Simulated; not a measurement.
Input:

Starting cell, KNbO3 (cubic perovskite):

```yaml
crystal:
  lattice:
    - [4.02640, 0.00000, 0.00000]
    - [0.00000, 4.02640, 0.00000]
    - [0.00000, 0.00000, 4.02640]
  atoms:
    - { symbol: K, position: [0.00000, 0.00000, 0.00000] }
    - { symbol: Nb, position: [0.50000, 0.50000, 0.50000] }
    - { symbol: O, position: [0.00000, 0.50000, 0.50000] }
    - { symbol: O, position: [0.50000, 0.50000, 0.00000] }
    - { symbol: O, position: [0.50000, 0.00000, 0.50000] }
```

In each cell atom 1 (K, nearest neighbour O at 2.847 Å; its periodic images, 4.0 Å or more away, move with it) moves by s·(0.707, 0.707, 0.000) (along Cartesian [110]), the rest being held.

Method: PBE (plane waves to 420 eV, PAW, scalar-relativistic). k mesh 7×7×7 (Γ-centred), Fermi-Dirac smearing 0.05 eV. Energies are smeared free energies. KNbO3 is run without spin polarisation. KNbO3 was relaxed with its symmetry unable to fall. This is a high-temperature form of KNbO3. The zero of ΔE is the undisplaced structure.

The scan covers s from -0.570 to 0.570 Å in 11 points.

**Question.** Is this a single well or a double well?

**Answer.** A single well with its minimum at or next to zero displacement.

**Question.** Is the energy the same for equal positive and negative displacements?

**Answer.** Even: the same for both signs. With its periodic images moving along, the atom's site symmetry in this cell is m-3m.

**Question.** What is the energy change at s = 0.570 Å?

**Answer.** 757 meV/cell.

**Question.** What force acts on the atom along the line at s = -0.570 Å?

**Answer.** 3.30 eV/Å.

**Question.** What is the force constant k = d²E/ds² of this move at s = 0?

**Answer.** 3.63 eV/Å².

(For displaced atoms, the force is minus the slope of the energy, and its curvature is a force constant, which sets phonon frequencies.)
